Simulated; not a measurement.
# Polymorphs of CuGe

All numbers below come from DFT PBE, scalar-relativistic, plane waves, PAW. All cells share a 420 eV cutoff and Γ-centred k meshes spaced at most about 0.3 Å⁻¹ (about 0.25 or finer for metals, 2π included). No spin polarisation.

The zero of energy is the elements' standard structures at the same level; no fitted shifts are applied.

These are static total energies at zero pressure. Only the structures computed here compete, so a lower one can exist.

Invented guesses were relaxed alike, and ends that match in structure were merged. ΔE counts from the first row. Coordination counts Ge atoms around Cu (those within 1.25 times the shortest such distance or 1.15 times the sum of covalent radii; a plus sign parts nearer from farther groups). The ends were matched against large subsets of the Crystallography Open Database and the Materials Project, so a missing match doesn't prove that a structure is unreported.

| # | reached from | type and space group | atoms | Å³/atom | coordination | ΔE (meV/atom) | gap on mesh (eV) | in databases |
| --- | --- | --- | --- | --- | --- | --- | --- | --- |
| 1 | CaSi type (Cmcm) | anti-CrB, Cmcm (No. 63) | 4 | 15.3 | Cu 7 | 0 | 0.00 | no match |
| 2 | CuAu (L1_0) type (P4/mmm) | CuAu (L1_0), P4/mmm (No. 123) | 2 | 15.1 | Cu 8 | 66 | 0.00 | no match |
| 3 | ordered superstructure of bcc | caesium chloride, Pm-3m (No. 221) | 2 | 15.3 | Cu 8 | 91 | 0.00 | no match |
| 4 | NaTl (B32) type (Fd-3m) | NaTl (B32), Fd-3m (No. 227) | 4 | 15.5 | Cu 4+6 | 186 | 0.00 | no match |

The lowest: Space group Cmcm (No. 63), orthorhombic, a = 3.286 Å, b = 9.299 Å, c = 4.017 Å. Cu has 2 Cu at 2.53 Å and 7 Ge at 2.55–2.67 Å; Ge has 7 Cu at 2.55–2.67 Å. Its energy over the elements is +0.13 eV/atom. It can't be a ground state, since the elements alone are lower. An observed structure of this formula, if there is one, may be missing.

```cif
data_structure
_symmetry_space_group_name_H-M 'Cmcm'
_symmetry_Int_Tables_number 63
_cell_length_a 3.2863
_cell_length_b 9.2993
_cell_length_c 4.0168
_cell_angle_alpha 90.000
_cell_angle_beta 90.000
_cell_angle_gamma 90.000
_cell_volume 122.76
loop_
_atom_site_label
_atom_site_type_symbol
_atom_site_symmetry_multiplicity
_atom_site_Wyckoff_symbol
_atom_site_fract_x
_atom_site_fract_y
_atom_site_fract_z
_atom_site_occupancy
Cu1 Cu 4 c 0.50000 0.91706 0.25000 1
Ge1 Ge 4 c 0.50000 0.64278 0.25000 1
```

The second: Space group P4/mmm (No. 123), tetragonal, a = 2.837 Å, c = 3.746 Å. Cu has 8 Ge at 2.74 Å and 4 Cu at 2.84 Å; Ge is surrounded by 8 Cu at 2.74 Å and 4 Ge at 2.84 Å. Counting Ge atoms around Cu, the first has Cu 7 and the second has Cu 8. Cells relaxed within their symmetry can be saddle points. Some candidate types were left out of the draw beforehand, so a known form may be missing.
